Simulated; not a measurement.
ZnO in space group P6_3mc (No. 186; Pearson symbol hP12) at seven volumes, HSE06 in a plane-wave PAW code, shape and atoms relaxed at each. One row is withheld.

```tsv
V (Å³/atom)	P (GPa)	gap on the k-mesh (eV)
10.861	16.76	2.62
11.219	10.24	2.55
11.577	4.71	2.48
11.935	0.00	2.42
12.293	-4.01	2.35
12.651	-7.43	2.29
13.009	?	?
```

Question: Fit the shown pressures and predict the withheld one.

Answer: P = (3/2)B₀(x^(7/2) − x^(5/2))[1 + (3/4)(B′ − 4)(x − 1)] with x = (V₀/V)^(2/3). Least squares on the six rows gives V₀ = 11.935 Å³/atom, B₀ = 145 GPa, B′ = 4.35. At V = 13.009, x = 0.9442 and P = -10.36 GPa. The run itself gave -10.34 GPa.

Question: Do the same for the gap.

Answer: A parabola in y = ln(V/V₀) gives E_g = 2.42 + (-2.2)y + (0)y² eV; at y = 0.0862 that is 2.23 eV. The run gave 2.22 eV.

A made-up cell: these elements were put on the sites of a structure type. Its sites differ from those of the usual phase in this space group: another stacking or structure type. The HSE06 relaxation kept the symmetry of its start; whether a distortion lowers the energy is not shown.

Potentials: the later of the program's two PAW sets.
